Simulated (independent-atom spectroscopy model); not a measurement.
**Angle-resolved photoemission from 1.1 nm LiF on SiO₂**

Model calculation of the angle-resolved photoelectron peak ratio of a uniform film on a substrate, with effective attenuation lengths from TPP-2M inelastic mean free paths (nominal band gaps) corrected for elastic scattering by the single-scattering albedo, Dirac-Hartree-Slater cross sections, magic-angle geometry in the dipole approximation. Angles are from the surface normal. Film LiF (2.56 g/cm³) on SiO₂ (2.2 g/cm³), photon energy 1486.7 eV, peaks F 1s (film) and O 1s (substrate).

Attenuation lengths: 2.97 nm for the film peak in the film, 3.45 nm for the substrate peak in the film and 2.59 nm in the substrate.

The ratio is R = R∞·[1 − exp(−d/(L_f cos θ))]/exp(−d/(L_s cos θ)), with L_f and L_s the first two lengths and R∞ = 2.347 the ratio of the bulk signals, which holds the third.

```tsv
emission angle (°)	film/substrate ratio
0	0.999
10	1.02
20	1.07
30	1.18
40	1.36
45	1.50
50	1.69
55	1.95
```
